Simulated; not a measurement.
The computed numbers are results of LDA, scalar-relativistic (no spin polarisation) in a plane-wave PAW code at 420 eV, Γ-centred 8×8×8 mesh, 0.05 eV Gaussian smearing; PAW files: the program's generated set soft_2.

A compound XSb has these computed properties.

- Space group: R-3m (No. 166)
- Conventional cell: a = 4.419 Å, b = 4.419 Å, c = 10.881 Å, α = 90.00°, β = 90.00°, γ = 120.00°
- Volume: 30.67 Å³/atom
- Band gap: zero (metallic)
- Density of states at the Fermi level: 0.75 states/(eV·atom)
- f electrons (orthogonalised atomic orbitals): X 0.57
- Formation energy from the elements (0 K, uncorrected): -0.90 eV/atom

Sites: X on 3b, Sb on 3a.

Problem. Which element is X?
A. Th
B. Ra
C. Ac
D. Pa

Solution. A. X is Th, so the compound is ThSb.

This is a trial structure: such lanthanide and actinide compounds mostly take the rock-salt structure.

Scalar-relativistic only: spin–orbit splittings of the heavy atoms' levels are missing. The cell is a metal with an odd number of electrons, and spin polarisation wasn't tried.

Timing: the LDA single point behind this (2 atoms in its input) needed 6.8 s of wall time on 4 threads (processor not recorded). The program was a development build.
